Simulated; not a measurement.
OsC:
```yaml
crystal:
  lattice:
    - [2.91681, 0.00000, 0.00000]
    - [-1.45840, 2.52603, 0.00000]
    - [0.00000, 0.00000, 2.70616]
  atoms:
    - { symbol: Os, position: [0.00000, 0.00000, 0.00000] }
    - { symbol: C, position: [0.66667, 0.33333, 0.50000] }
```

Relaxed with PBEsol. Special points in fractions of this cell's reciprocal vectors: Γ (0.000, 0.000, 0.000); M (0.500, 0.000, 0.000); K (0.333, 0.333, 0.000); A (0.000, 0.000, 0.500); L (0.500, 0.000, 0.500); H (0.333, 0.333, 0.500).

**Question.** List the band energies nearest the Fermi level at these points for DFT-PBEsol with spin–orbit coupling with PAW potentials.

**Answer.** In eV from the Fermi level; about four levels below and three above (degenerate sets whole), none deeper than 8.9 eV; points with the same levels are listed once.

| k | below | above |
|---|---|---|
| Γ | -1.02 -1.02 -0.52 -0.52 | 3.03 3.03 3.18 3.18 |
| M | -3.16 -3.16 -1.39 -1.39 | 0.20 0.20 0.90 0.90 |
| K | -1.83 -1.83 -1.66 -0.22 | 0.53 5.63 5.96 |
| A | -4.09 -4.09 -3.37 -3.37 | 0.84 0.84 1.80 1.80 |
| L | -6.55 -6.55 -2.31 -2.31 | 0.04 0.04 1.07 1.07 |
| H | -4.28 -4.05 -3.75 -3.19 | 0.22 0.34 2.48 |

Space group P-6m2. The cell is a constructed one: a structure type filled with these elements; neither database checked (COD, Materials Project) lists it. Whether it is the stable phase at ambient conditions was not checked. Symmetry was held in the PBEsol relaxation; its stability against distortions is not shown here. The run is not spin-polarised.

Potentials: the earlier of the program's two PAW sets. The files were generated under PBE; for other functionals the program regenerates the frozen cores, and for LDA and PBEsol the local potential too.
